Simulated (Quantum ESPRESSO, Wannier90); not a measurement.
**Wannier functions of WS2 monolayer**

```
begin unit_cell_cart
ang
    3.1842198219    0.0000000000    0.0000000000
   -1.5921099110    2.7576152570    0.0000000000
    0.0000000000    0.0000000000   17.1199785120
end unit_cell_cart
begin atoms_frac
W   -0.3333333333  0.3333333333  0.0000000000
S    0.3333333333 -0.3333333333 -0.0911209821
S    0.3333333333 -0.3333333333  0.0911209821
end atoms_frac
```

Structure: Materials Project mp-224, symmetrised, not relaxed again. Method: PBEsol plane waves in Quantum ESPRESSO 7.5 (PseudoDojo norm-conserving files, 60 Ry, spinors with spin-orbit coupling), Bloch states on a 12×12×1 mesh through Γ, Wannier90 4.0.1. Density: 12×12×1 mesh, cold smearing 0.01 Ry. The layer is cut from the bulk entry, unrelaxed, and repeats every 17.1 Å along c.

A tight-binding model is made by disentanglement and projection with no localisation steps (num_iter = 0), so the 22 orbitals stay atom-like: hydrogen-like W: d; S: p, axes along x, y, z; frozen window up to 4.28 eV relative to the valence-band maximum. It follows pw.x to 0.7 meV rms for states up to 2.5 eV relative to the valence-band maximum. Matrix elements depend on this choice of orbitals and windows.

The 45 largest hoppings ⟨m,0|H|n,R⟩ between different sites (one of each Hermitian pair; signs follow the real orbitals' lobes; the list may end inside a set of equal values):

```csv
m,n,R,distance of the centres (Å),t (eV),Im t (eV)
S2 py↑,W1 dyz↑,1 0 0,2.33,-1.699,0.000
S2 py↓,W1 dyz↓,1 0 0,2.33,-1.699,0.000
S3 py↑,W1 dyz↑,1 0 0,2.33,1.699,0.000
S3 py↓,W1 dyz↓,1 0 0,2.33,1.699,0.000
S2 px↑,W1 dxz↑,1 -1 0,2.35,-1.118,0.006
S2 px↓,W1 dxz↓,1 -1 0,2.35,-1.118,-0.006
S3 px↑,W1 dxz↑,1 -1 0,2.35,1.118,-0.006
S3 px↓,W1 dxz↓,1 -1 0,2.35,1.118,0.006
W1 dxz↑,S2 px↑,0 1 0,2.35,-1.118,0.006
W1 dxz↑,S3 px↑,0 1 0,2.35,1.118,-0.006
W1 dxz↓,S2 px↓,0 1 0,2.35,-1.118,-0.006
W1 dxz↓,S3 px↓,0 1 0,2.35,1.118,0.006
S3 pz↑,S2 pz↑,0 0 0,3.33,1.117,0.000
S3 pz↓,S2 pz↓,0 0 0,3.33,1.117,0.000
S2 px↑,W1 dxy↑,1 0 0,2.31,1.100,0.000
S2 px↓,W1 dxy↓,1 0 0,2.31,1.100,0.000
S3 px↑,W1 dxy↑,1 0 0,2.31,1.100,0.000
S3 px↓,W1 dxy↓,1 0 0,2.31,1.100,0.000
S2 pz↑,W1 dyz↑,1 0 0,2.46,-1.054,0.000
S2 pz↓,W1 dyz↓,1 0 0,2.46,-1.054,0.000
S3 pz↑,W1 dyz↑,1 0 0,2.46,-1.054,0.000
S3 pz↓,W1 dyz↓,1 0 0,2.46,-1.054,0.000
W1 dyz↑,S2 px↑,0 1 0,2.38,-1.006,-0.005
W1 dyz↑,S3 px↑,0 1 0,2.38,1.006,0.005
W1 dyz↓,S2 px↓,0 1 0,2.38,-1.006,0.005
W1 dyz↓,S3 px↓,0 1 0,2.38,1.006,-0.005
S2 px↑,W1 dyz↑,1 -1 0,2.38,1.006,0.005
S2 px↓,W1 dyz↓,1 -1 0,2.38,1.006,-0.005
S3 px↑,W1 dyz↑,1 -1 0,2.38,-1.006,-0.005
S3 px↓,W1 dyz↓,1 -1 0,2.38,-1.006,0.005
W1 dxz↑,S2 py↑,0 1 0,2.37,-1.006,-0.003
W1 dxz↑,S3 py↑,0 1 0,2.37,1.006,0.003
W1 dxz↓,S2 py↓,0 1 0,2.37,-1.006,0.003
W1 dxz↓,S3 py↓,0 1 0,2.37,1.006,-0.003
S2 py↑,W1 dxz↑,1 -1 0,2.37,1.006,0.003
S2 py↓,W1 dxz↓,1 -1 0,2.37,1.006,-0.003
S3 py↑,W1 dxz↑,1 -1 0,2.37,-1.006,-0.003
S3 py↓,W1 dxz↓,1 -1 0,2.37,-1.006,0.003
W1 dx2-y2↑,S2 py↑,0 1 0,2.34,0.967,0.020
W1 dx2-y2↑,S3 py↑,0 1 0,2.34,0.967,0.020
W1 dx2-y2↓,S2 py↓,0 1 0,2.34,0.967,-0.020
W1 dx2-y2↓,S3 py↓,0 1 0,2.34,0.967,-0.020
S2 py↑,W1 dx2-y2↑,1 -1 0,2.34,0.967,0.020
S2 py↓,W1 dx2-y2↓,1 -1 0,2.34,0.967,-0.020
S3 py↑,W1 dx2-y2↑,1 -1 0,2.34,0.967,0.020
```
